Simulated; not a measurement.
Relaxed TaC (rock salt):

```
TaC
1.0
    0.00000     4.47586     4.47586
    2.23793     2.23793     4.47586
    2.23793     2.23793     0.00000
C Ta
2 2
Direct
  0.00000   0.00000   0.00000
  0.50000   0.00000   0.00000
  0.00000   0.50000   0.50000
  0.50000   0.50000   0.50000
```

The atoms are displaced by Q × the pattern below (from a DFPT mode at X = (0.5, 0.5, 0.0), largest move 1; Q in Å), at fixed cell. It is one choice among 2 degenerate patterns. (q is in reciprocal vectors of the primitive cell; the cell shown is doubled to hold the pattern.)

```
atom      x       y      z
----  -----  ------  -----
C1    0.000   0.486  0.000
C2    0.000  -0.486  0.000
Ta3   0.000  -1.000  0.000
Ta4   0.000   1.000  0.000
```

Computed with PBE (plane waves to 420 eV, PAW, scalar-relativistic). k mesh 18×18×18 (Γ-centred), Fermi-Dirac smearing 0.05 eV. The energy includes the smearing's −TS. With partly filled bands, energies and forces of such displacements shift with the k mesh and the smearing. Spin-orbit coupling is left out, though Ta is heavy. TaC is run without spin polarisation. TaC was relaxed with its symmetry unable to fall. ΔE is measured from the undisplaced structure. The last digit holds for this mesh only.

```tsv
Q (Å)	ΔE (meV/cell)
-0.1000	145.8
-0.0833	withheld
-0.0667	64.7
-0.0500	36.4
-0.0333	16.2
-0.0167	4.1
0.0000	0.0
0.0167	4.1
0.0333	16.2
0.0500	36.4
0.0667	64.7
0.0833	withheld
0.1000	145.8
```

Q: Fit an even polynomial form (powers 2, 4) to the given rows and predict ΔE at Q = -0.0833.

A: Least squares on the 11 given rows: ΔE = (14540)·Q² + (4176)·Q⁴, in meV/cell with Q in Å; root-mean-square residual 0.05 meV/cell. At -0.0833 the fit gives 101.1 meV/cell; the calculation gives 101.2 meV/cell, so the interpolation is off by -0.1 (-0.1 %). The quadratic term alone would give 100.9 meV/cell.

(For displaced atoms, the force is minus the slope of the energy, and its curvature is a force constant, which sets phonon frequencies.)
